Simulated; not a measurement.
Input:

Input:
```yaml
crystal:
  lattice:
    - [4.803344, 0.0, 0.0]
    - [0.0, 4.803344, 0.0]
    - [0.0, 0.0, 4.803344]
  atoms:
    - { symbol: Rh, position: [0.13652, 0.13652, 0.13652] }
    - { symbol: Rh, position: [0.63652, 0.36348, 0.86348] }
    - { symbol: Rh, position: [0.86348, 0.63652, 0.36348] }
    - { symbol: Rh, position: [0.36348, 0.86348, 0.63652] }
    - { symbol: Ge, position: [0.8424, 0.8424, 0.8424] }
    - { symbol: Ge, position: [0.3424, 0.6576, 0.1576] }
    - { symbol: Ge, position: [0.1576, 0.3424, 0.6576] }
    - { symbol: Ge, position: [0.6576, 0.1576, 0.3424] }
kpoints:
  mp_grid: { grid: [5, 5, 5] }
basis: { xc_grid: 2 }
hamiltonian:
  xc: pbesol
  pseudopotentials: { kind: paw }
scf:
  occupations: { method: gaussian, width: 0.05 }
relax:
  f_tol: 0.02
  max_steps: 150
  cell: {}
output: { eigenvalues: true }
```

Output (shortened):

```
Pseudopotential: Rh, paw, valence charge 17
Pseudopotential: Ge, paw, valence charge 14
Functional definition: PBEsol
Crystal: 8 atoms, lattice volume = 110.823 Å³
Basis set: ecut = 420 eV, 2109 PW (Γ), exchange–correlation on 72×72×72 points (8 copies of the dense FFT grid, shifted against one another)
Bands: 75, of which v1, the nominal top of the filled ones, is band 62 counted from 1 (61 counted from 0)
Symmetry: 12 space group operations
Space group: P213 (ITA 198), of the structure as read, at distance tolerance 4.8e-5 Å
k-points: 11 of 125 (time reversal used)
SCF 1 converged in 6 iterations: F = -42373.394747 eV  dr2 = 4.90e-8
relax step   1: F+E_penalty+E_count = -42373.39474701 eV  Δ(F+E_penalty+E_count) = +0.000e0 eV  max|allowed force component| = 1.545e-1 eV/Å  Δτ_max = 0.0000 Å  P = +3.733 GPa  Ω = 110.823 Å³  (6 SCF iters, dr2 threshold 1.00e-7 eV, accepted)
Crystal: 8 atoms, lattice volume = 113.755 Å³
Basis set: ecut = 420 eV, 2205 PW (Γ), exchange–correlation on 72×72×72 points (8 copies of the dense FFT grid, shifted against one another)
SCF 2 converged in 6 iterations: F = -42373.425515 eV  dr2 = 2.36e-8
relax step   2: F+E_penalty+E_count = -42373.42551493 eV  Δ(F+E_penalty+E_count) = -3.077e-2 eV  max|allowed force component| = 6.696e-2 eV/Å  Δτ_max = 0.0171 Å  P = -1.485 GPa  Ω = 113.755 Å³  energy of the carried Pulay correction = -1.355e-3 eV  (6 SCF …
Crystal: 8 atoms, lattice volume = 113.180 Å³
SCF 3 converged in 6 iterations: F = -42373.430628 eV  dr2 = 1.03e-9
relax step   3: F+E_penalty+E_count = -42373.43062785 eV  Δ(F+E_penalty+E_count) = -5.113e-3 eV  max|allowed force component| = 4.128e-2 eV/Å  Δτ_max = 0.0030 Å  P = -0.378 GPa  Ω = 113.180 Å³  energy of the carried Pulay correction = -1.092e-3 eV  (6 SCF …
Crystal: 8 atoms, lattice volume = 113.320 Å³
SCF 4 converged in 6 iterations: F = -42373.433101 eV  dr2 = 6.94e-9
relax step   4: F+E_penalty+E_count = -42373.43310112 eV  Δ(F+E_penalty+E_count) = -2.473e-3 eV  max|allowed force component| = 3.486e-2 eV/Å  Δτ_max = 0.0115 Å  P = -0.262 GPa  Ω = 113.320 Å³  energy of the carried Pulay correction = -1.156e-3 eV  (6 SCF …
Crystal: 8 atoms, lattice volume = 113.657 Å³
the last iteration of the SCF fills more bands at one k-point than at another …
SCF 5 converged in 6 iterations: F = -42373.435857 eV  dr2 = 3.25e-8
relax step   5: F+E_penalty+E_count = -42373.43585737 eV  Δ(F+E_penalty+E_count) = -2.756e-3 eV  max|allowed force component| = 1.830e-3 eV/Å  Δτ_max = 0.0254 Å  P = +0.057 GPa  Ω = 113.657 Å³  energy of the carried Pulay correction = -1.310e-3 eV  (6 SCF …
Crystal: 8 atoms, lattice volume = 113.740 Å³
the last iteration of the SCF fills more bands at one k-point than at another …
SCF 6 converged in 6 iterations: F = -42373.435848 eV  dr2 = 2.16e-10
relax step   6: F+E_penalty+E_count = -42373.43584807 eV  Δ(F+E_penalty+E_count) = +9.302e-6 eV  max|allowed force component| = 1.233e-4 eV/Å  Δτ_max = 0.0025 Å  P = +0.000 GPa  Ω = 113.740 Å³  energy of the carried Pulay correction = -1.348e-3 eV  (6 SCF …
Crystal: 8 atoms, lattice volume = 113.740 Å³
the last iteration of the SCF fills more bands at one k-point than at another …
SCF 7 converged in 6 iterations: F = -42373.437231 eV  dr2 = 1.80e-12
relax step   7: F+E_penalty+E_count = -42373.43723136 eV  Δ(F+E_penalty+E_count) = -1.383e-3 eV  max|allowed force component| = 2.412e-4 eV/Å  Δτ_max = 0.0000 Å  P = -0.004 GPa  Ω = 113.740 Å³  stress off target by 3.75e-3 GPa  SCF on the basis re-selected at …
SCF converged after 6 iterations
Free energy (F): -42373.437231 eV
Harris-Foulkes:  -42373.437231 eV  (|F-HF|=7.28e-12)
Internal energy: -42373.435477 eV  (E = F + TS)
E sigma→0 (E₀):  -42373.436354 eV
Entropy (-TS):   -0.001755 eV (-0.219 meV/atom)
Fermi energy:    18.562110 eV
--- Per-component energies (eV) ---
  E_band       = -655.518671
  E_kinetic    = 2761.124547
  E_local      = -14381.260978  (includes V_loc(G=0)·N_el)
  E_nonlocal   = 3116.407935
  E_hartree    = 5791.274951
  E_xc         = -1189.519676
  E_vxc        = -1380.568234  (∫ρ·V_xc dr)
  E_paw        = -22021.006540  (= ΣΔE_a)
  E_vpaw       = -2353.776648  (= ΣTr[D̂ρ^β])
  E_aug_tail   = 0.004891  (compensation charges beyond the density's cutoff)
  E_ewald      = -16455.237150
  E_core_change = 4.776544  (= ΣΔE_core)
  E_smearing   = -0.001755  (= −TS)
  E_closure    =  0.000000  (closes the sum)
  Σ components = -42373.437231   (vs F -42373.437231, Δ=0.00e0)
--- Forces (eV/Å), atoms counted from 1 ---
  atom   1  Rh    -0.00024123    -0.00024123    -0.00024123
  atom   2  Rh    -0.00024123     0.00024123     0.00024123
  atom   3  Rh     0.00024123    -0.00024123     0.00024123
  atom   4  Rh     0.00024123     0.00024123    -0.00024123
  atom   5  Ge    -0.00011059    -0.00011059    -0.00011059
  atom   6  Ge    -0.00011059     0.00011059     0.00011059
  atom   7  Ge     0.00011059    -0.00011059     0.00011059
  atom   8  Ge     0.00011059     0.00011059    -0.00011059
  max |Σ_I F_I| component: 5.52e-17 eV/Å
--- Stress (GPa, compression-positive) ---
       -0.003746       0.000000       0.000000
        0.000000      -0.003746       0.000000
        0.000000       0.000000      -0.003746
  P = ⅓ Tr σ = -0.0037 GPa (-0.037 kbar)
--- Band table (eV; the first three rows and the last of 11) ---
  k-point 0: bands = ["-59.8691", "-59.8476", "-59.8476", "-59.8476", "-27.8979", "-27.8979", "-27.8979", "-27.8749", "-27.8749", "-27.8749", "-27.8030", "-27.7949", "-27.7949", "-27.7574", "-27.7574", "-27.7574", "-6.4161", "-6.4161", "-6.4161", "-6.3884", …
  k-point 1: bands = ["-59.8675", "-59.8520", "-59.8471", "-59.8454", "-27.9115", "-27.9019", "-27.8950", "-27.8824", "-27.8748", "-27.8477", "-27.8089", "-27.7928", "-27.7875", "-27.7628", "-27.7612", "-27.7575", "-6.4177", "-6.4156", "-6.4154", "-6.3921", …
  k-point 2: bands = ["-59.8633", "-59.8576", "-59.8460", "-59.8451", "-27.9150", "-27.9100", "-27.9012", "-27.8952", "-27.8494", "-27.8256", "-27.8182", "-27.7959", "-27.7737", "-27.7707", "-27.7670", "-27.7628", "-6.4165", "-6.4146", "-6.4124", "-6.4030", …
  k-point 10: bands = ["-59.8564", "-59.8552", "-59.8506", "-59.8498", "-27.9149", "-27.9117", "-27.8968", "-27.8913", "-27.8536", "-27.8435", "-27.8236", "-27.8125", "-27.7683", "-27.7624", "-27.7566", "-27.7517", "-6.4100", "-6.4089", "-6.4006", "-6.3972", …
--- Relaxed structure (6 steps of the walk, 6 accepted, 1 SCFs on fresh bases) ---
  F+E_penalty+E_count = -42373.43723136 eV   max|allowed force component| = 2.412e-4 eV/Å   (the final SCF, on the basis selected at the relaxed cell)
  cell:  # Å, volume = 113.7404 Å³
    - [4.845123672531544, 0.0, 0.0]
    - [0.0, 4.845123672531544, 0.0]
    - [0.0, 0.0, 4.845123672531544]
  atoms:
    - { symbol: Rh, position: [0.13084156729770674, 0.13084156729770674, 0.13084156729770674] }
    - { symbol: Rh, position: [0.6308415672977068, 0.3691584327022932, 0.869158432702293] }
    - { symbol: Rh, position: [0.869158432702293, 0.6308415672977068, 0.3691584327022932] }
    - { symbol: Rh, position: [0.3691584327022932, 0.869158432702293, 0.6308415672977068] }
    - { symbol: Ge, position: [0.8382878954947927, 0.8382878954947927, 0.8382878954947927] }
    - { symbol: Ge, position: [0.33828789549479277, 0.6617121045052073, 0.1617121045052073] }
    - { symbol: Ge, position: [0.1617121045052073, 0.33828789549479277, 0.6617121045052073] }
    - { symbol: Ge, position: [0.6617121045052073, 0.1617121045052073, 0.33828789549479277] }
```

Space group P2_13. A made-up cell: these elements were put on the sites of a structure type; the Crystallography Open Database copy checked does not list it. COD files the formula under space group No. 62, so this cell is another polymorph or a model. Its standing as an ambient phase is unchecked. The PBEsol relaxation kept the symmetry of its start; whether a distortion lowers the energy is not shown. No spin polarisation was allowed. Scalar-relativistic: spin–orbit coupling is off unless named, which matters more the heavier the elements.

Potentials: the later of the program's two PAW sets.

The program is a plane-wave DFT code.
